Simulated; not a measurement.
Values for one crystal, relaxed and computed with PBEsol (plane waves, PAW); other levels are named.

```yaml
volume_per_atom: 12.16 Å³
band_gap: 0.14 eV (indirect)
Bulk modulus (Birch–Murnaghan fit): 209 GPa
HSE06 gap on the PBEsol cell: 1.11 eV
electron_effective_mass: 0.12, 0.29, 1.0 mₑ (principal values)
Hole effective mass with spin–orbit coupling: 0.17, 0.17, 0.54 mₑ (principal values)
Formation energy from the elements (no fitted shifts): -0.50 eV/atom
```

### Question
Pick the material that matches.
A) AlBN2, chalcopyrite
B) NbCuN2, R-3m (Nb on 3b, Cu on 3a, N on 6c)
C) GaN, rock salt
D) LiNbO3, R3c (Li on 6a, Nb on 6a, O on 18b)

### Answer
B, NbCuN2, R-3m (Nb on 3b, Cu on 3a, N on 6c)

The start of the workflow was typed in or built on a structure type; neither database checked (COD, Materials Project) lists it. Whether it is the stable phase at ambient conditions was not checked. The PBEsol relaxation kept the symmetry of its start; its stability against distortions is not shown here. The workflow began spin-polarised and lost its moments. The references are the lowest solids computed at this level, not always the standard phases (solids in place of the gases). Spin–orbit coupling is left out wherever it is not named.

Potentials: the earlier of the program's two PAW sets. The files were generated under PBE; for other functionals the program regenerates the frozen cores, and for LDA and PBEsol the local potential too.
